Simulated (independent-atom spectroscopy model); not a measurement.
## X-ray reflectivity of CdTe / SiO₂

Calculated: specular X-ray reflectivity by Parratt recursion with Névot-Croce roughness and Henke factors; no beam divergence or background; θ is the grazing angle of incidence, not 2θ. Photon energy 8047.8 eV; layers from the top.

```
layer  density (g/cm³)  thickness (nm)  roughness of its top (nm)
 CdTe             5.03            1.69                       0.56
 SiO₂              2.2       substrate                       0.33
```

(θ (°), log₁₀ R): (0.100, -0.03), (0.150, -0.05), (0.200, -0.09), (0.250, -0.94), (0.300, -1.38), (0.350, -1.67), (0.400, -1.89), (0.450, -2.06), (0.500, -2.21), (0.550, -2.34), (0.600, -2.46), (0.650, -2.57), (0.700, -2.67), (0.750, -2.77), (0.800, -2.87), (0.850, -2.96), (0.900, -3.05), (0.950, -3.13), (1.000, -3.22), (1.050, -3.31), (1.100, -3.40), (1.150, -3.48), (1.200, -3.57), (1.250, -3.66), (1.300, -3.75), (1.350, -3.84), (1.400, -3.93), (1.450, -4.02), (1.500, -4.12), (1.550, -4.22), (1.600, -4.32), (1.650, -4.42), (1.700, -4.52), (1.750, -4.63), (1.800, -4.74), (1.850, -4.86), (1.900, -4.98), (1.950, -5.10), (2.000, -5.22), (2.050, -5.36), (2.100, -5.49), (2.150, -5.63), (2.200, -5.78), (2.250, -5.93), (2.300, -6.09), (2.350, -6.24), (2.400, -6.40), (2.450, -6.55), (2.500, -6.67), (2.550, -6.78), (2.600, -6.84), (2.650, -6.88), (2.700, -6.90), (2.750, -6.90), (2.800, -6.89), (2.850, -6.89), (2.900, -6.89), (2.950, -6.89), (3.000, -6.90), (3.050, -6.91)

The reflectivity stays below one half from 0.25° on. Away from its ends the grid shows no minima deeper than 0.02 in log₁₀ R, and log₁₀ R is -6.9 at 3.05°.
